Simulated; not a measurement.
Input file for the program:

Input:
```yaml
crystal:
  lattice:
    - [3.4600000446, 0.0, 0.0]
    - [-1.7300000223, 2.9964479357, 0.0]
    - [0.0, 0.0, 5.53254]
  atoms:
    - { symbol: Tl, position: [0.3333333333, 0.6666666667, 0.75] }
    - { symbol: Tl, position: [0.6666666667, 0.3333333333, 0.25] }
kpoints:
  mp_grid: { grid: [11, 11, 6] }
basis: { xc_grid: 2 }
hamiltonian:
  xc: lda
  pseudopotentials: { kind: paw }
scf:
  occupations: { method: gaussian, width: 0.1 }
relax:
  f_tol: 0.02
  max_steps: 150
  cell: {}
output: { eigenvalues: true }
```

Output (shortened):

```
Pseudopotential: Tl, paw, valence charge 13
Functional definition: SPW92
Crystal: 2 atoms, lattice volume = 57.360 Å³
Basis set: ecut = 420 eV, 1105 PW (Γ), exchange–correlation on 48×48×80 points (8 copies of the dense FFT grid, shifted against one another)
Bands: 17, of which v1, the nominal top of the filled ones, is band 13 counted from 1 (12 counted from 0)
Symmetry: 24 space group operations
Space group: P63/mmc (ITA 194), of the structure as read, at distance tolerance 3.9e-5 Å
k-points: 64 of 726
SCF iter   1: F=—  HF=-22293.180501 eV  |F-HF|=—  |Δ(HF+E_count)|=         —  Δρ=4.96e-3  dr2=1.17e-2  ethr=1.77e-3  ⟨swp⟩=5.8  Hψ=5390  notcnv=0
preconditioner: auto → Kerker (q_TF=auto, 2.391 Å⁻¹)
SCF iter   2: F=—  HF=-22293.174826 eV  |F-HF|=—  |Δ(HF+E_count)|=   5.67e-3  Δρ=1.97e-3  dr2=1.96e-3  ethr=4.49e-5  ⟨swp⟩=2.8  Hψ=2485  notcnv=0
SCF iter   3: F=—  HF=-22293.174065 eV  |F-HF|=—  |Δ(HF+E_count)|=   7.61e-4  Δρ=2.62e-4  dr2=4.65e-5  ethr=7.55e-6  ⟨swp⟩=2.0  Hψ=1751  notcnv=0
SCF iter   4: F=—  HF=-22293.174059 eV  |F-HF|=—  |Δ(HF+E_count)|=   6.81e-6  Δρ=8.88e-5  dr2=4.32e-6  ethr=1.79e-7  ⟨swp⟩=2.0  Hψ=1905  notcnv=0
SCF iter   5: F=—  HF=-22293.174057 eV  |F-HF|=—  |Δ(HF+E_count)|=   1.14e-6  Δρ=2.91e-5  dr2=4.05e-7  ethr=1.66e-8  ⟨swp⟩=2.0  Hψ=1814  notcnv=0
SCF iter   6: F=-22293.174057 eV  HF=-22293.174057 eV  |F-HF|=2.91e-9  |Δ(HF+E_count)|=   8.25e-8  Δρ=4.06e-6  dr2=1.37e-8  ethr=3.85e-10  ⟨swp⟩=5.0  Hψ=4347  notcnv=0
SCF 1 converged in 6 iterations: F = -22293.174057 eV  dr2 = 1.37e-8
relax step   1: F+E_penalty+E_count = -22293.17405731 eV  Δ(F+E_penalty+E_count) = +0.000e0 eV  max|allowed force component| = 2.313e-17 eV/Å  Δτ_max = 0.0000 Å  P = -1.900 GPa  Ω = 57.360 Å³  (6 SCF iters, dr2 threshold 1.00e-7 eV, accepted)
Crystal: 2 atoms, lattice volume = 54.748 Å³
Basis set: ecut = 420 eV, 1087 PW (Γ), exchange–correlation on 48×48×80 points (8 copies of the dense FFT grid, shifted against one another)
iter 1 solved again at ethr=4.62e-6 eV; its pass at ethr=3.10e-3 eV (dr2=1.20e-3 eV) is discarded
SCF iter   1: F=—  HF=-22293.192831 eV  |F-HF|=—  |Δ(HF+E_count)|=         —  Δρ=1.21e-3  dr2=1.09e-3  ethr=4.62e-6  ⟨swp⟩=1.1  Hψ=6525  notcnv=0
preconditioner: auto → Kerker (q_TF=auto, 2.410 Å⁻¹)
SCF iter   2: F=—  HF=-22293.192497 eV  |F-HF|=—  |Δ(HF+E_count)|=   3.34e-4  Δρ=6.62e-4  dr2=3.07e-4  ethr=4.19e-6  ⟨swp⟩=2.0  Hψ=1857  notcnv=0
SCF iter   3: F=—  HF=-22293.192382 eV  |F-HF|=—  |Δ(HF+E_count)|=   1.15e-4  Δρ=1.59e-4  dr2=1.21e-5  ethr=1.18e-6  ⟨swp⟩=3.0  Hψ=1931  notcnv=0
SCF iter   4: F=—  HF=-22293.192381 eV  |F-HF|=—  |Δ(HF+E_count)|=   8.00e-7  Δρ=2.14e-5  dr2=1.64e-7  ethr=7.69e-10  ⟨swp⟩=2.7  Hψ=4341  notcnv=0
SCF iter   5: F=-22293.192381 eV  HF=-22293.192381 eV  |F-HF|=9.31e-10  |Δ(HF+E_count)|=   6.75e-8  Δρ=4.07e-6  dr2=8.36e-9  ethr=6.31e-10  ⟨swp⟩=2.9  Hψ=3448  notcnv=0
SCF 2 converged in 5 iterations: F = -22293.192381 eV  dr2 = 8.36e-9
relax step   2: F+E_penalty+E_count = -22293.19238108 eV  Δ(F+E_penalty+E_count) = -1.832e-2 eV  max|allowed force component| = 1.850e-17 eV/Å  Δτ_max = 0.0000 Å  P = -0.189 GPa  Ω = 54.748 Å³  energy of the carried Pulay correction = +6.089e-4 eV  (5 SCF …
Crystal: 2 atoms, lattice volume = 54.429 Å³
iter 1 solved again at ethr=2.96e-7 eV; its pass at ethr=3.10e-3 eV (dr2=7.68e-5 eV) is discarded
SCF iter   1: F=—  HF=-22293.193051 eV  |F-HF|=—  |Δ(HF+E_count)|=         —  Δρ=2.13e-4  dr2=3.46e-5  ethr=2.96e-7  ⟨swp⟩=3.1  Hψ=7319  notcnv=0
preconditioner: auto → Kerker (q_TF=auto, 2.412 Å⁻¹)
SCF iter   2: F=—  HF=-22293.193043 eV  |F-HF|=—  |Δ(HF+E_count)|=   8.26e-6  Δρ=1.31e-4  dr2=1.28e-5  ethr=1.33e-7  ⟨swp⟩=1.5  Hψ=1340  notcnv=0
SCF iter   3: F=—  HF=-22293.193038 eV  |F-HF|=—  |Δ(HF+E_count)|=   4.01e-6  Δρ=2.92e-5  dr2=6.80e-7  ethr=4.93e-8  ⟨swp⟩=2.2  Hψ=1922  notcnv=0
SCF iter   4: F=-22293.193038 eV  HF=-22293.193038 eV  |F-HF|=1.06e-9  |Δ(HF+E_count)|=   1.72e-7  Δρ=5.49e-6  dr2=1.47e-8  ethr=7.69e-10  ⟨swp⟩=4.7  Hψ=4521  notcnv=0
SCF 3 converged in 4 iterations: F = -22293.193038 eV  dr2 = 1.47e-8
relax step   3: F+E_penalty+E_count = -22293.19303833 eV  Δ(F+E_penalty+E_count) = -6.572e-4 eV  max|allowed force component| = 3.354e-17 eV/Å  Δτ_max = 0.0000 Å  P = +0.027 GPa  Ω = 54.429 Å³  energy of the carried Pulay correction = +6.858e-4 eV  (4 SCF …
Crystal: 2 atoms, lattice volume = 54.362 Å³
iter 1 solved again at ethr=3.04e-7 eV; its pass at ethr=3.10e-3 eV (dr2=7.91e-5 eV) is discarded
SCF iter   1: F=—  HF=-22293.193232 eV  |F-HF|=—  |Δ(HF+E_count)|=         —  Δρ=1.41e-4  dr2=1.54e-5  ethr=3.04e-7  ⟨swp⟩=3.1  Hψ=7203  notcnv=0
preconditioner: auto → none
SCF iter   2: F=—  HF=-22293.193228 eV  |F-HF|=—  |Δ(HF+E_count)|=   4.03e-6  Δρ=6.16e-5  dr2=2.29e-6  ethr=5.91e-8  ⟨swp⟩=1.3  Hψ=1264  notcnv=0
SCF iter   3: F=-22293.193227 eV  HF=-22293.193227 eV  |F-HF|=4.97e-8  |Δ(HF+E_count)|=   4.55e-7  Δρ=1.21e-5  dr2=6.96e-8  ethr=4.08e-10  ⟨swp⟩=3.2  Hψ=4546  notcnv=0
SCF 4 converged in 3 iterations: F = -22293.193227 eV  dr2 = 6.96e-8
relax step   4: F+E_penalty+E_count = -22293.19322724 eV  Δ(F+E_penalty+E_count) = -1.889e-4 eV  max|allowed force component| = 2.776e-17 eV/Å  Δτ_max = 0.0000 Å  P = +0.055 GPa  Ω = 54.362 Å³  energy of the carried Pulay correction = +7.015e-4 eV  (3 SCF …
Crystal: 2 atoms, lattice volume = 54.425 Å³
iter 1 solved again at ethr=6.96e-10 eV; its pass at ethr=3.10e-3 eV (dr2=1.81e-7 eV) is discarded
SCF iter   1: F=—  HF=-22293.193224 eV  |F-HF|=—  |Δ(HF+E_count)|=         —  Δρ=2.61e-5  dr2=4.36e-7  ethr=6.96e-10  ⟨swp⟩=2.8  Hψ=6390  notcnv=0
preconditioner: auto → none
SCF iter   2: F=—  HF=-22293.193223 eV  |F-HF|=—  |Δ(HF+E_count)|=   1.61e-7  Δρ=1.13e-5  dr2=3.00e-8  ethr=6.96e-10  ⟨swp⟩=2.0  Hψ=1919  notcnv=0
SCF iter   3: F=-22293.193223 eV  HF=-22293.193223 eV  |F-HF|=1.03e-9  |Δ(HF+E_count)|=   7.49e-9  Δρ=4.05e-6  dr2=4.27e-9  ethr=3.06e-11  ⟨swp⟩=4.0  Hψ=3194  notcnv=0
SCF 5 converged in 3 iterations: F = -22293.193223 eV  dr2 = 4.27e-9
relax step   5: F+E_penalty+E_count = -22293.19322348 eV  Δ(F+E_penalty+E_count) = +3.763e-6 eV  max|allowed force component| = 3.007e-17 eV/Å  Δτ_max = 0.0000 Å  P = +0.005 GPa  Ω = 54.425 Å³  energy of the carried Pulay correction = +6.859e-4 eV  (3 SCF …
Crystal: 2 atoms, lattice volume = 54.425 Å³
iter 1 solved again at ethr=5.21e-9 eV; its pass at ethr=3.10e-3 eV (dr2=1.36e-6 eV) is discarded
SCF iter   1: F=—  HF=-22293.192555 eV  |F-HF|=—  |Δ(HF+E_count)|=         —  Δρ=8.02e-5  dr2=6.30e-7  ethr=5.21e-9  ⟨swp⟩=3.2  Hψ=8708  notcnv=0
preconditioner: auto → none
SCF iter   2: F=—  HF=-22293.192555 eV  |F-HF|=—  |Δ(HF+E_count)|=   3.37e-8  Δρ=3.80e-5  dr2=1.09e-7  ethr=2.42e-9  ⟨swp⟩=2.0  Hψ=1728  notcnv=0
SCF iter   3: F=—  HF=-22293.192555 eV  |F-HF|=—  |Δ(HF+E_count)|=   3.52e-8  Δρ=1.02e-5  dr2=7.21e-9  ethr=4.19e-10  ⟨swp⟩=1.5  Hψ=1129  notcnv=0
SCF iter   4: F=—  HF=-22293.192555 eV  |F-HF|=—  |Δ(HF+E_count)|=   3.77e-9  Δρ=7.42e-7  dr2=9.81e-11  ethr=2.77e-11  ⟨swp⟩=2.8  Hψ=1952  notcnv=0
SCF iter   5: F=-22293.192555 eV  HF=-22293.192555 eV  |F-HF|=1.09e-11  |Δ(HF+E_count)|=  1.09e-11  Δρ=2.66e-8  dr2=1.60e-13  ethr=1.00e-12  ⟨swp⟩=5.0  Hψ=4137  notcnv=0
SCF 6 converged in 5 iterations: F = -22293.192555 eV  dr2 = 1.60e-13
relax step   6: F+E_penalty+E_count = -22293.19255467 eV  Δ(F+E_penalty+E_count) = +6.688e-4 eV  max|allowed force component| = 2.833e-17 eV/Å  Δτ_max = 0.0000 Å  P =  0.000 GPa  Ω = 54.425 Å³  stress off target by 7.84e-4 GPa  SCF on the basis re-selected at …
basis re-selected at this cell: Δ(F+E_penalty+E_count) = +6.688e-4 eV, ΔP = -0.005 GPa vs the last step
the relaxation is at rest under the 24 symmetry operations that the run kept from its start: a minimum is not shown …
SCF converged after 5 iterations
Stability not checked: this state was not tested for a lower state beside it, because too few of the mixer's solves of this state at the end of the SCF gave a …
Free energy (F): -22293.192555 eV
Harris-Foulkes:  -22293.192555 eV  (|F-HF|=1.09e-11)
Internal energy: -22293.187655 eV  (E = F + TS)
E sigma→0 (E₀):  -22293.190105 eV
Entropy (-TS):   -0.004899 eV (-2.450 meV/atom)
Fermi energy:    10.704260 eV
--- Per-component energies (eV) ---
  E_band       = 24.794960
  E_kinetic    = 667.844326
  E_local      = -1695.446498  (includes V_loc(G=0)·N_el)
  E_nonlocal   = 642.686774
  E_hartree    = 623.190692
  E_xc         = -458.428885
  E_vxc        = -286.921973  (∫ρ·V_xc dr)
  E_paw        = -19736.090342  (= ΣΔE_a)
  E_vpaw       = -549.749133  (= ΣTr[D̂ρ^β])
  E_aug_tail   = 0.000064  (compensation charges beyond the density's cutoff)
  E_ewald      = -2336.660666
  E_core_change = -0.283122  (= ΣΔE_core)
  E_smearing   = -0.004899  (= −TS)
  E_closure    = 0.000000  (closes the sum)
  Σ components = -22293.192555   (vs F -22293.192555, Δ=0.00e0)
  [band-id]    e_kinetic+e_local+e_nonlocal+2·e_hartree+e_vxc+e_vpaw+e_augmentation_tail = 24.794946   (vs E_band 24.794960, Δ=-1.39e-5)
--- Forces (eV/Å), atoms counted from 1 ---
  atom   1  Tl     0.00000000     0.00000000     0.00000000
  atom   2  Tl     0.00000000     0.00000000     0.00000000
  max |Σ_I F_I| component: 1.16e-18 eV/Å
--- Stress (GPa, compression-positive) ---
       -0.000041       0.000000       0.000000
        0.000000      -0.000041       0.000000
        0.000000       0.000000      -0.000784
  P = ⅓ Tr σ = -0.0003 GPa (-0.003 kbar)
--- Band table (eV; the first three rows and the last of 64) ---
  k-point 0: bands = ["-1.1084", "-0.8323", "-0.7985", "-0.7985", "-0.7385", "-0.7385", "-0.6457", "-0.6457", "-0.2766", "-0.2766", "0.3127", "5.4983", "7.6540", "19.1263", "19.1263", "21.2700", "21.2939"]
  k-point 1: bands = ["-1.0861", "-0.8396", "-0.8217", "-0.8217", "-0.7552", "-0.7552", "-0.5936", "-0.5936", "-0.2884", "-0.2884", "0.4711", "4.4227", "9.0368", "19.2487", "19.2487", "19.9313", "21.1337"]
  k-point 2: bands = ["-1.0257", "-0.8767", "-0.8410", "-0.8410", "-0.7937", "-0.7937", "-0.4953", "-0.4953", "-0.3279", "-0.3279", "0.9661", "2.9878", "11.3896", "16.9925", "19.6003", "19.6003", "20.6951"]
  k-point 63: bands = ["-1.0030", "-1.0030", "-0.7604", "-0.7604", "-0.6466", "-0.6466", "-0.5013", "-0.5013", "-0.2581", "-0.2581", "6.6052", "6.6052", "9.5259", "9.5259", "11.4200", "11.4200", "18.3942"]
--- Relaxed structure (5 steps of the walk, 5 accepted, 1 SCFs on fresh bases) ---
  F+E_penalty+E_count = -22293.19255467 eV   max|allowed force component| = 2.833e-17 eV/Å   (the final SCF, on the basis selected at the relaxed cell)
  cell:  # Å, volume = 54.4253 Å³
    - [3.3877691794779254, 0.0, 1.9938894393708124e-18]
    - [-1.6938845897389627, 2.933894171585847, -9.969447196854078e-19]
    - [3.188229172467154e-18, 0.0, 5.475735059267203]
  atoms:
    - { symbol: Tl, position: [0.33333333333333337, 0.6666666666666667, 0.7499999999999999] }
    - { symbol: Tl, position: [0.6666666666666666, 0.33333333333333337, 0.24999999999999997] }
```

Cost: around 15 core-seconds (rough) on shared cores.

Space group P6_3/mmc (hcp (Mg type)). The cell was relaxed with LDA under the symmetry of its start. Spin–orbit coupling is left out wherever it is not named.

Potentials: the later of the program's two PAW sets.

The program is a plane-wave DFT code.
